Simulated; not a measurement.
ZnInNO:
```yaml
crystal:
  lattice:
    - [3.43928, 0.00000, 0.00000]
    - [-1.71964, 2.97850, 0.00000]
    - [0.00000, 0.00000, 5.39802]
  atoms:
    - { symbol: In, position: [0.33333, 0.66667, 0.51024] }
    - { symbol: Zn, position: [0.66667, 0.33333, 0.99672] }
    - { symbol: O, position: [0.33333, 0.66667, 0.11100] }
    - { symbol: N, position: [0.66667, 0.33333, 0.63204] }
```

Relaxed with PBEsol. Special points in fractions of this cell's reciprocal vectors: Γ (0.000, 0.000, 0.000); M (0.500, 0.000, 0.000); K (0.333, 0.333, 0.000); A (0.000, 0.000, 0.500); L (0.500, 0.000, 0.500); H (0.333, 0.333, 0.500).

Question: List the band energies nearest the Fermi level at these points for plane-wave PAW PBEsol.

Answer: In eV from the Fermi level; about four levels below and three above (degenerate sets whole), none deeper than 8.9 eV; … stands for higher levels left out; points with the same levels are listed once.

```tsv
k	below	above
Γ	-0.48 -0.12 -0.03 -0.03	3.45 7.31 …
M	-3.46 -2.78 -1.66 -1.09	4.21 5.12 5.77
K	-4.36 -2.93 -2.24 -1.92	5.84 5.86 6.03
A	-1.40 -1.40 -0.15 -0.15	2.37 2.77 7.42
L	-2.36 -2.20 -1.49 -1.25	3.63 4.41 6.64
H	-3.62 -3.14 -1.98 -0.99	5.16 5.98 6.64
```

Space group P3m1. The start of the workflow was typed in or built on a structure type; neither database checked (COD, Materials Project) lists it. Its standing as an ambient phase is unchecked. Symmetry was held in the PBEsol relaxation; its stability against distortions is not shown here. The Fermi level of a semimetal is unsure by some 0.05 eV on such meshes. Spin–orbit coupling is left out wherever it is not named.

Potentials: the earlier of the program's two PAW sets. The files were generated under PBE; for other functionals the program regenerates the frozen cores, and for LDA and PBEsol the local potential too.
